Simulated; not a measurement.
In PBEsol (plane waves, PAW), CuC$_{6}$ in the orthorhombic phase (Amm2; Pearson symbol oS14) relaxes to a = 3.981 Å, b = 7.469 Å, c = 4.322 Å. C on 4d has 3 nearest neighbours from 1.42 Å (trigonal planar); C on 2a has 3 nearest neighbours from 1.42 Å (trigonal planar). Its formation energy from the elements is 0.39 eV/atom, with no fitted shifts.

Electronic character: metallic (no gap).

An equation-of-state fit gives a bulk modulus of 61.3 GPa. The highest mode at Γ lies at 43.80 THz.

The start of the workflow was typed in or built on a structure type; neither database checked (COD, Materials Project) lists it. Its standing as an ambient phase is unchecked. The PBEsol relaxation kept the symmetry of its start. At this level the phase is dynamically unstable (imaginary phonons). The run is not spin-polarised. Its formation energy is positive at this level, so the cell may be metastable or incomplete. As this level gives no gap, phonon frequencies hold no LO–TO term and depend on the k-mesh and smearing (Fermi–Dirac, 0.1 eV here). The references are the lowest solids computed at this level, not always the standard phases.

Potentials: the earlier of the program's two PAW sets. The files were generated under PBE; for other functionals the program regenerates the frozen cores, and for LDA and PBEsol the local potential too.
